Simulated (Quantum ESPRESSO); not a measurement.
```
CELL_PARAMETERS angstrom
      4.42498     0.00000     0.00000
      0.00000     4.42498     0.00000
      0.00000     0.00000     4.42498
ATOMIC_POSITIONS crystal
  Rb 0.00000 0.00000 0.00000
  Cd 0.50000 0.50000 0.50000
  F  0.00000 0.50000 0.50000
  F  0.50000 0.00000 0.50000
  F  0.50000 0.50000 0.00000
```
Geometry: a computed entry of the Materials Project; it was not checked against measured cells. It is RbCdF3 in Pm-3m; whether this form has been observed was not checked. Stability against distortions was not tested.

With PBE (a modified build of Quantum ESPRESSO; gradients by PAW reconstruction on its ground state; JTH PAW datasets, 22.5 Ha):

| quantity | PBE |
|---|---|
| Vzz F (a.u.) | 0.924 |

Cores are frozen. Against all-electron runs on small test molecules, this scheme's |Vzz| missed by −6 to +4 % (−29 % in KF) on F.

Task: What does the LDA, on its own JTH datasets and the same geometry, give?

Result: 
| quantity | LDA | LDA − PBE |
|---|---|---|
| Vzz F (a.u.) | 0.964 | +0.040 |
